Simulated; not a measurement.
CsICl$_{2}$ (space group R-3m)

```
CELL_PARAMETERS angstrom
      3.10801     1.79441     4.10996
     -3.10801     1.79441     4.10996
      0.00000    -3.58882     4.10996
ATOMIC_POSITIONS crystal
  Cs 0.00000 0.00000 0.00000
  I  0.50000 0.50000 0.50000
  Cl 0.70618 0.70618 0.70618
  Cl 0.29382 0.29382 0.29382
```

The slice is a (-1 0 1 2) plane (indices of the conventional cell) through the point (0.000, 0.000, 0.000) (fractional), spanned by u = [100] and v = [0 1 -1] in vectors of this cell: u (5.46 Å) and v (6.22 Å, at 90° to u). It covers one period; positions are fractions (u, v).

These are PBEsol (plane waves to 420 eV, PAW, scalar-relativistic) values and carry that method's errors. k mesh 7×7×7. These are valence fields of a PAW run, semicore shells included where kept as valence: close to a nucleus they are smooth pseudo fields. CsICl2 was relaxed with its symmetry unable to fall. Spin-orbit coupling is left out, though I is heavy.

Predict the map of the electron localisation function (ELF) on the slice.


| v \ u | 0.00 | 0.11 | 0.21 | 0.32 | 0.43 | 0.54 | 0.64 | 0.75 | 0.86 | 0.96 |
|---|---|---|---|---|---|---|---|---|---|---|
| 0.94 | x | 0.82 | 0.83 | 0.09 | 0.01 | 0.01 | 0.02 | 0.67 | 0.89 | x |
| 0.84 | 0.89 | 0.87 | 0.44 | 0.02 | 0.05 | 0.08 | 0.02 | 0.15 | 0.81 | 0.89 |
| 0.75 | 0.31 | 0.14 | 0.02 | 0.22 | 0.76 | 0.80 | 0.47 | 0.03 | 0.07 | 0.29 |
| 0.66 | 0.01 | 0.02 | 0.10 | 0.68 | 0.75 | 0.75 | 0.75 | 0.23 | 0.03 | 0.01 |
| 0.56 | 0.02 | 0.05 | 0.18 | 0.57 | 0.41 | x | 0.59 | 0.36 | 0.07 | 0.03 |
| 0.47 | 0.02 | 0.06 | 0.20 | 0.55 | x | x | 0.57 | 0.37 | 0.08 | 0.03 |
| 0.38 | 0.02 | 0.03 | 0.13 | 0.66 | 0.68 | 0.67 | 0.69 | 0.30 | 0.04 | 0.02 |
| 0.28 | 0.06 | 0.03 | 0.03 | 0.46 | 0.84 | 0.86 | 0.68 | 0.07 | 0.02 | 0.06 |
| 0.19 | 0.85 | 0.76 | 0.16 | 0.02 | 0.21 | 0.28 | 0.05 | 0.05 | 0.64 | 0.84 |
| 0.09 | 0.67 | 0.88 | 0.78 | 0.05 | 0.01 | 0.01 | 0.01 | 0.56 | 0.90 | 0.73 |
| 0.00 | x | 0.68 | 0.86 | 0.13 | 0.01 | 0.01 | 0.03 | 0.73 | 0.86 | x |

Values: electron localisation function (ELF). Points within 0.5 Å of a nucleus are blanked (x), as the pseudised field means little there.
